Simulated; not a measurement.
AlN:
Space group P6₃mc (No. 186); a = b = 3.114 Å, c = 4.983 Å, α = β = 90.00°, γ = 120.00°

```tsv
atom	site	symmetry	x	y	z
Al	2b	3m.	0.6667	0.3333	0.4990
N	2b	3m.	0.3333	0.6667	0.3810
```

Relaxed at zero pressure with PBEsol (plane waves, PAW).

Task: The volume is raised by 9 % and shape and atoms relax at that volume. What pressure results, and how do the axes share the change?

Result: -14.6 GPa; a 2.8 %, b 2.8 %, c 3.2 %; the energy rises by 46 meV/atom.

Task: The gap sampled on the k-mesh is 4.10 eV before. And after?

Result: 3.39 eV.

Task: Give the new structure.

Result: 
Space group P6₃mc (No. 186); a = b = 3.199 Å, c = 5.144 Å, α = β = 90.00°, γ = 120.00°

```tsv
atom	site	symmetry	x	y	z
Al	2b	3m.	0.6667	0.3333	0.4995
N	2b	3m.	0.3333	0.6667	0.3805
```

The phase is kept; no other phase was compared at this pressure.

Space group P6_3mc (wurtzite). Symmetry was held in the PBEsol relaxation.

Potentials: the earlier of the program's two PAW sets. The files were generated under PBE; for other functionals the program regenerates the frozen cores, and for LDA and PBEsol the local potential too.
